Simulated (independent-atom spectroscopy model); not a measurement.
Model calculation of the angle-resolved photoelectron peak ratio of a uniform film on a substrate, with effective attenuation lengths from TPP-2M inelastic mean free paths (nominal band gaps) corrected for elastic scattering by the single-scattering albedo, Dirac-Hartree-Slater cross sections, magic-angle geometry in the dipole approximation. Angles are from the surface normal. Film ZrN (6.33 g/cm³) on Al₂O₃ (3.95 g/cm³), photon energy 5414.7 eV, peaks Zr 2p3/2 (film) and Al 1s (substrate).

Attenuation lengths: 4.19 nm for the film peak in the film, 4.95 nm for the substrate peak in the film and 6.94 nm in the substrate.

**Question.** The model is R = R∞·[1 − exp(−d/(L_f cos θ))]/exp(−d/(L_s cos θ)), with L_f and L_s the lengths of the film and substrate peaks in the film, and R∞ = 1.633 the ratio of the two bulk signals. How thick is the film?

```tsv
emission angle (°)	film/substrate ratio
0	3.52
10	3.61
20	3.89
30	4.45
40	5.52
45	6.40
50	7.71
55	9.77
```

**Answer.** d = 5.4 nm. At normal emission 1 − exp(−d/L_f) = 0.724 and exp(−d/L_s) = 0.336, which gives R ≈ 3.52.
